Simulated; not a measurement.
BeTe (zinc blende, space group No. 216) at seven volumes, DFT-r²SCAN with PAW potentials, scaled uniformly. One row is withheld.

| V (Å³/atom) | P (GPa) | gap on the k-mesh (eV) |
|---|---|---|
| 20.594 | ? | ? |
| 21.273 | 4.14 | 2.25 |
| 21.952 | 1.92 | 2.33 |
| 22.631 | 0.00 | 2.40 |
| 23.310 | -1.65 | 2.47 |
| 23.989 | -3.08 | 2.53 |
| 24.668 | -4.31 | 2.59 |

Task: Fit the shown pressures and predict the withheld one.

Result: P = (3/2)B₀(x^(7/2) − x^(5/2))[1 + (3/4)(B′ − 4)(x − 1)] with x = (V₀/V)^(2/3). Least squares on the six rows gives V₀ = 22.632 Å³/atom, B₀ = 59.2 GPa, B′ = 3.92. At V = 20.594, x = 1.0649 and P = 6.72 GPa. The run itself gave 6.73 GPa.

Task: Do the same for the gap.

Result: A parabola in y = ln(V/V₀) gives E_g = 2.40 + (2.3)y + (-2)y² eV; at y = -0.0944 that is 2.17 eV. The run gave 2.17 eV.

Space group F-43m (zinc blende). The r²SCAN relaxation started from a rhombohedral cell of the α-GeTe type and ended in cubic zinc blende. The volume moved by 29 % from the start of the relaxation. Spin–orbit coupling is left out wherever it is not named.

Potentials: the later of the program's two PAW sets.
